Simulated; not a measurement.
Q: MoN (NiAs type, space group No. 194) is relaxed with DFT-LDA with PAW potentials. What lattice parameters of the conventional cell result?

A: a = 2.815 Å, c = 5.607 Å.

Q: Is it a metal or does it have a gap at this level?

A: No gap at this level.

Space group P6_3/mmc (NiAs type). The workflow started from a Materials Project entry (that database holds measured and hypothetical structures alike); the Crystallography Open Database copy checked does not list it. COD files the formula under space group No. 186, so this cell is another polymorph or a model. Its standing as an ambient phase is unchecked. The cell was relaxed with LDA under the symmetry of its start; of distortions, only those at the zone centre were tested. The run is not spin-polarised. Scalar-relativistic: spin–orbit coupling is off unless named, which matters more the heavier the elements.

Potentials: the later of the program's two PAW sets.
